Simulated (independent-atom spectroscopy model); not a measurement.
## Dy₂MnGe₄: ion backscattering

Material: Dy₂MnGe₄, density 7.987 g/cm³ (from a DFT-relaxed cell). Calculated for a thin film: kinematic factor at the mean atomic weight, Rutherford cross section in the laboratory frame with L'Ecuyer screening, area = atoms × cross section. Energy loss, isotope splitting and nuclear resonances are left out, resolution is ideal, and atoms about as light as the ion give no peak.

Conditions: 1 MeV ⁴He ions, scattering angle 170°.

| energy (keV) | assignment | relative intensity | kinematic factor | cross section (b/sr) |
| --- | --- | --- | --- | --- |
| 748 | Mn | 7.2 | 0.7485 | 3.23 |
| 803 | Ge | 47.6 | 0.8033 | 5.30 |
| 907 | Dy | 100.0 | 0.9068 | 22.3 |

Task: How do the shares of the listed intensity compare with the atomic fractions?

Result: Dy: 64.6 % of the intensity, 28.6 % of the atoms; Ge: 30.7 % of the intensity, 57.1 % of the atoms; Mn: 4.7 % of the intensity, 14.3 % of the atoms. The Rutherford cross section grows roughly as Z².
